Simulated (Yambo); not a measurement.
Yambo run on a free-standing MoSe₂ monolayer (symmetry P-6m2, slab cell 16.3 Å high). The wavefunctions are PBE (stringent potentials; pw.x of Quantum ESPRESSO, ONCV potentials, no spin-orbit coupling) ones on a 6×6×1 mesh (31 occupied bands); a = b = 3.268 Å, c = 16.300 Å, α = β = 90.00°, γ = 120.00°.

Yambo input:

```
rim_cut
HF_and_locXC
RandQpts= 1000000
RandGvec= 2 Ry
CUTGeo= "slab z"
EXXRLvcs= 104 Ry
VXCRLvcs= 416 Ry
% QPkrange
 1 | 1 | 31 | 32 |
 4 | 4 | 31 | 32 |
 7 | 7 | 31 | 32 |
%
```

k points by index: 1 = Γ, 4 = M, 7 = K.

The o-*.hf file then holds:

```
#    K-point    Band    Eo [eV]    Ehf [eV]    Vxc [eV]    Vnlxc [eV]
#
    1    31    -0.354651    -1.365300    -15.50660    -16.51725
    1    32    2.983597    7.302604    -16.45561    -12.13660
    4    31    -0.598798    -2.468263    -15.21373    -17.08319
    4    32    2.007936    6.767938    -18.46800    -13.70800
    7    31    0.000000    -0.449557    -16.40014    -16.84970
    7    32    1.579539    5.769670    -17.62775    -13.43762
```
Exchange alone, without screening.

Geometry relaxed with PBEsol.
